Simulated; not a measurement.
The relaxed structure here is a generated cell of BaTiO3: the first start was made by a random draw of sites in a space group, and the end was not matched to a known phase here, so it may be hypothetical. Known forms of BaTiO3 include space group No. 99, 221.

One stationary structure of BaTiO$_{3}$. The numbers are results of r2SCAN (plane waves to 500 eV, PAW, scalar-relativistic), not measurements.

```xyz
10
Lattice="2.1168 -6.6824 0.0000 2.1168 6.6824 0.0000 -0.2482 0.0000 6.2915" Properties=species:S:1:pos:R:3 pbc="T T T"
Ba     0.9343     3.3412     3.1458
Ba     1.0584    -3.3412     0.0000
O     -0.1241     0.0000     3.1458
O      0.0000     0.0000     0.0000
O      0.9343    -3.3412     3.1458
O      1.0584     3.3412     0.0000
O      1.9306     1.0036     4.7186
O      2.0547    -1.0036     1.5729
Ti     2.1168     0.0000     0.0000
Ti     1.9927     0.0000     3.1458
```

Problem. Find the space group and the Wyckoff positions (tolerance 0.01 Å).

Solution. Space group C2/c (No. 15); a = 4.2335 Å, b = 13.3648 Å, c = 6.2964 Å, α = γ = 90.00°, β = 92.26°

```tsv
atom	site	symmetry	x	y	z
Ba	4d	-1	0.2500	0.2500	0.5000
O	4a	-1	0.0000	0.0000	0.0000
O	4c	-1	0.2500	0.2500	0.0000
O	4e	2	0.0000	0.4249	0.2500
Ti	4b	-1	0.0000	0.5000	0.0000
```

Problem. Give the shortest distances between elements (the closest pairs, up to four, under 3.6 Å).

Solution. O–Ti 1.87 Å; Ba–O 2.12 Å; O–O 2.78 Å; Ti–Ti 3.15 Å.

| Item | Value |
|---|---|
| Volume per atom | 17.80 Å³ |
| Band gap | no gap (metallic) |
| Density of states at the Fermi level | about 0.39 states/eV/atom (0.05 eV Fermi–Dirac broadening, 12×12×8 k-mesh) |

The run was not spin-polarised, so magnetic states were not tried. The d or f electrons are treated with no Hubbard U.

The run could not lose the symmetry of its start, so the end can be a saddle point.
